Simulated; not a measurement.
Is this Hf5F stable against decomposition?

All numbers below come from DFT PBE, scalar-relativistic, plane waves, PAW. Settings: cutoff 420 eV, Γ-centred meshes spaced at most about 0.3 Å⁻¹, and about 0.25 Å⁻¹ or finer for metals (2π included), Gaussian smearing. No spin polarisation.

Energies over the elements count from the elements' standard structures at the same level (F₂ as a molecule), with no fitted energy shifts.

All energies are static (0 K, no zero-point motion). These runs have no spin–orbit coupling, which can matter for Hf. A magnetic state wasn't ruled out in cells without spin, among them Hf5F P4/mmm.

The competitors are the elements and 1 reference phase of this chemical system (from databases or known types: HfF4), relaxed at the same level; other known phases may be missing.

The candidate was reached from: Hf5Pb type (P4/mmm).

```cif
data_structure
_symmetry_space_group_name_H-M 'P4/mmm'
_symmetry_Int_Tables_number 123
_cell_length_a 3.1177
_cell_length_b 3.1177
_cell_length_c 12.5585
_cell_angle_alpha 90.000
_cell_angle_beta 90.000
_cell_angle_gamma 90.000
_cell_volume 122.07
loop_
_atom_site_label
_atom_site_type_symbol
_atom_site_symmetry_multiplicity
_atom_site_Wyckoff_symbol
_atom_site_fract_x
_atom_site_fract_y
_atom_site_fract_z
_atom_site_occupancy
Hf1 Hf 2 h 0.50000 0.50000 0.31364 1
Hf2 Hf 2 g 0.00000 0.00000 0.14355 1
Hf3 Hf 1 b 0.00000 0.00000 0.50000 1
F1 F 1 c 0.50000 0.50000 0.00000 1
```

The lowest competing mixture at this composition:

| phase | space group | source | share of atoms | ΔE_f (eV/atom) |
| --- | --- | --- | --- | --- |
| Hf | - | element | 0.7917 | -0.0012 |
| HfF4 | C2/c (No. 15) | Materials Project | 0.2083 | -3.710 |

The lowest database cell of Hf (-0.0012) lies slightly below the reference, hence the non-zero entry.

Task: What are the hull's energy here, the candidate's formation energy and its margin?

Result: The hull lies at -0.774 eV/atom, the weighted sum of the last column. The candidate has -0.348 eV/atom, which is 0.43 eV/atom above it. The candidate matches no cell in the subsets of the Crystallography Open Database and the Materials Project at hand. A phase this far over the hull is unlikely to be made.
